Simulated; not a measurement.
Ca₂Nb₂O₆F: field gradients at two levels of theory

Cell: a structure deposited in the COD, ions relaxed with PBE at fixed cell.

```cif
data_Ca2Nb2O6F
_symmetry_space_group_name_H-M 'Fd-3m:1'
_symmetry_Int_Tables_number 227
_cell_length_a 10.3947
_cell_length_b 10.3947
_cell_length_c 10.3947
_cell_angle_alpha 90.000
_cell_angle_beta 90.000
_cell_angle_gamma 90.000
loop_
_atom_site_label
_atom_site_type_symbol
_atom_site_symmetry_multiplicity
_atom_site_Wyckoff_symbol
_atom_site_fract_x
_atom_site_fract_y
_atom_site_fract_z
Ca Ca 16 d 0.1250 0.1250 0.6250
Nb Nb 16 c 0.6250 0.6250 0.1250
O O 48 f 0.2936 0.5000 0.0000
F F 8 b 0.0000 0.0000 0.5000
```

One atom of each set is listed; the run and its k-mesh use a cell of 22 atoms with edges of 7.35, 7.35, 7.35 Å.

First run. Computed with an electronic-structure code: DFT, PBE, plane waves and PAW, scalar-relativistic, 420 eV cutoff, Γ-centred 6×6×6 k-points, Fermi–Dirac smearing 0.05 eV.

| site | V_zz (10²¹ V/m²) | η |
| --- | --- | --- |
| Ca | -0.87 | 0.00 |
| Nb | 8.90 | 0.00 |
| O | -0.56 | 0.37 |

Second run. The same atoms and settings, except that the functional is r2SCAN and the cutoff is 500 eV.

Problem. What does the second run give?

Solution. 

| site | V_zz | η | change of V_zz |
| --- | --- | --- | --- |
| Ca | -0.92 | 0.00 | -0.05 |
| Nb | 8.18 | 0.00 | -0.72 |
| O | -0.61 | 0.07 | -0.05 |

The largest change of V_zz is on Nb, from 8.90 to 8.18. In per cent, |V_zz| changes by -8 on Nb (all sites that start above 2). Where |V_zz| stays above 0.1, η moves most on O, from 0.37 to 0.07. Sites without a gradient aren't listed.

The run finds no gap above 0.1 eV (a metal, or nearly one), so the gradients can move by 10 % or more with the k-mesh. Without spin–orbit coupling (the program notes it for Nb) the gradients can shift by some per cent, and by up to a factor of two, as the program warns. Semilocal functionals can leave a metal where correlation in the d or f shell opens a gap in the real compound, and that would change the values at and beside Nb.

Of two timed runs behind this (inputs of 22 atoms), the shorter needed 1.9 min of wall time and the longer 2.5 min, on 2 threads of Arm Neoverse N1. Launch command: `dft run input.yaml --threads 2 --pin off --max-ram 5120MiB --backend cpu --events-out ev --progress --plain --runs-dir out`. The hosts were shared, so the times are rough. The program was a development build.
